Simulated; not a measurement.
Given:

SiCO4:
```
CELL_PARAMETERS angstrom
     -2.18879     2.18879     3.27458
      2.18879    -2.18879     3.27458
      2.18879     2.18879    -3.27458
ATOMIC_POSITIONS crystal
  Si 0.00000 0.00000 0.00000
  C  0.75000 0.25000 0.50000
  O  0.41360 0.27696 0.42732
  O  0.84964 0.98627 0.57268
  O  0.72304 0.15036 0.13663
  O  0.01373 0.58640 0.86337
```

This is the PBEsol-relaxed structure.

Question: All from the unnamed program at the PBEsol level (PAW), unless another level is named. Give the static dielectric constant ε0 (ions relaxed, cell fixed).

Answer: 4.89 (xx = yy), 5.28 (zz).

Question: Next, the electronic dielectric constant ε∞ (DFPT)?

Answer: 2.72 (xx = yy), 2.73 (zz).

Question: Give the Born charges (a third of the trace).

Answer: Si +3.43, C +2.90, O -1.58 e.

Space group I-4. The start of the workflow was typed in or built on a structure type; neither database checked (COD, Materials Project) lists it. Its standing as an ambient phase is unchecked. The cell was relaxed with PBEsol under the symmetry of its start; of distortions, only those at the zone centre were tested.

Potentials: the earlier of the program's two PAW sets. The files were generated under PBE; for other functionals the program regenerates the frozen cores, and for LDA and PBEsol the local potential too.
